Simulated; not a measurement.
A starting guess for Ag:

```xyz
7
Lattice="5.1830 0.0000 0.0000 -2.5915 4.4886 0.0000 0.0000 0.0000 5.1451" Properties=species:S:1:pos:R:3 pbc="T T T"
Ag     0.0000     0.0000     1.3394
Ag     0.0000     0.0000     3.8057
Ag     0.0000     2.9924     2.5726
Ag     2.5915     1.4962     2.5726
Ag    -1.2958     2.2443     0.0000
Ag     2.5915     0.0000     0.0000
Ag     1.2958     2.2443     0.0000
```

Q: What pressure and largest force component does DFT-PBE with PAW potentials find here?

A: 10.6 GPa and 0.86 eV/Å.

Q: Cell and atoms are relaxed under the start's symmetry. What changes?

A: The volume grows by 10.4 % and the energy changes by -58 meV/atom; space group P6/mmm. Structure at the end of this first relaxation, on a coarse k-mesh:
```xyz
7
Lattice="5.3816 0.0000 0.0000 -2.6908 4.6606 0.0000 0.0000 0.0000 5.2703" Properties=species:S:1:pos:R:3 pbc="T T T"
Ag     0.0000     0.0000     1.3323
Ag     0.0000     0.0000     3.9380
Ag     0.0000     3.1071     2.6351
Ag     2.6908     1.5535     2.6351
Ag    -1.3454     2.3303     0.0000
Ag     2.6908     0.0000     0.0000
Ag     1.3454     2.3303     0.0000
```

The start of the workflow was typed in or built on a structure type; neither database checked (COD, Materials Project) lists it. It is not the phase usual at ambient conditions (space group No. 225). The cell was relaxed with PBE under the symmetry of its start; whether a distortion lowers the energy is not shown. The run is not spin-polarised.

Potentials: the later of the program's two PAW sets.
